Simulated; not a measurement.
Relaxed-ion elastic tensor of ZnCu (CsCl type, Pm-3m) in GPa (Voigt order), PBEsol (plane waves, PAW); density 8.71 g/cm³, 12.29 Å³ per atom.

```
 144   134   134   0.0   0.0   0.0
 134   144   134   0.0   0.0   0.0
 134   134   144   0.0   0.0   0.0
 0.0   0.0   0.0  99.7   0.0   0.0
 0.0   0.0   0.0   0.0  99.7   0.0
 0.0   0.0   0.0   0.0   0.0  99.7
```

### Question
Is the crystal mechanically stable?

### Answer
Yes: the smallest eigenvalue of C is 10.3 GPa.

### Question
Work out the Voigt and Reuss bounds. Is their mean of use?

### Answer
K_V = 137, K_R = 137; G_V = 61.9, G_R = 12.0 GPa. The bounds lie so far apart that a Hill average or a Debye temperature from it would say little.

The PBEsol relaxation kept the symmetry of its start. No spin polarisation was allowed. As this level gives no gap, shear constants depend on the k-mesh and smearing (Fermi–Dirac, 0.1 eV here).

Potentials: the earlier of the program's two PAW sets. The files were generated under PBE; for other functionals the program regenerates the frozen cores, and for LDA and PBEsol the local potential too.
